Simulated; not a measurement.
With DFT-PBEsol with PAW potentials, NiN$_{2}$ in the tetragonal phase (P4/mbm; Ni on 2a, N on 4h) relaxes to a = 4.424 Å, c = 2.532 Å. Ni has 8 nearest neighbours from 2.23 Å (cubic). Its formation energy from the elements is 0.58 eV/atom, with no fitted shifts.

Electronic character: metallic (no gap). The magnetic state found is non-magnetic (starting moments vanished).

An equation-of-state fit gives a bulk modulus of 153 GPa. The highest mode at Γ lies at 1648 cm⁻¹.

The start of the workflow was typed in or built on a structure type; neither database checked (COD, Materials Project) lists it. Whether it is the stable phase at ambient conditions was not checked. The cell was relaxed with PBEsol under the symmetry of its start. At this level the phase is dynamically unstable (imaginary phonons). The workflow began spin-polarised and lost its moments. The volume moved by 24 % from the start of the relaxation. Its formation energy is positive at this level, so the cell may be metastable or incomplete. As this level gives no gap, phonon frequencies hold no LO–TO term and depend on the k-mesh and smearing (Fermi–Dirac, 0.1 eV here). The references are the lowest solids computed at this level, not always the standard phases (solids in place of the gases).

Potentials: the earlier of the program's two PAW sets. The files were generated under PBE; for other functionals the program regenerates the frozen cores, and for LDA and PBEsol the local potential too.
